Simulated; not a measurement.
ReW:
Space group Pm-3m (No. 221); a = b = c = 3.1184 Å, α = β = γ = 90.00°

```csv
atom,site,symmetry,x,y,z
W,1a,m-3m,0.0000,0.0000,0.0000
Re,1b,m-3m,0.5000,0.5000,0.5000
```

Relaxed with PBEsol.

Decompose the optical modes at the zone centre into irreducible representations, and say which are infrared and Raman allowed.

Point group m-3m: Γ_opt = T1u. Infrared: T1u. Raman: none.

Assign frequencies (DFPT, DFT-PBEsol with PAW potentials).

T1u 88 cm⁻¹.

The cell is a constructed one: a structure type filled with these elements; neither database checked (COD, Materials Project) lists it. Whether it is the stable phase at ambient conditions was not checked. Symmetry was held in the PBEsol relaxation; of distortions, only those at the zone centre were tested. The run is not spin-polarised. As this level gives no gap, phonon frequencies hold no LO–TO term and depend on the k-mesh and smearing (Fermi–Dirac, 0.1 eV here). Scalar-relativistic: spin–orbit coupling is off unless named, which matters more the heavier the elements.

Potentials: the earlier of the program's two PAW sets. The files were generated under PBE; for other functionals the program regenerates the frozen cores, and for LDA and PBEsol the local potential too.
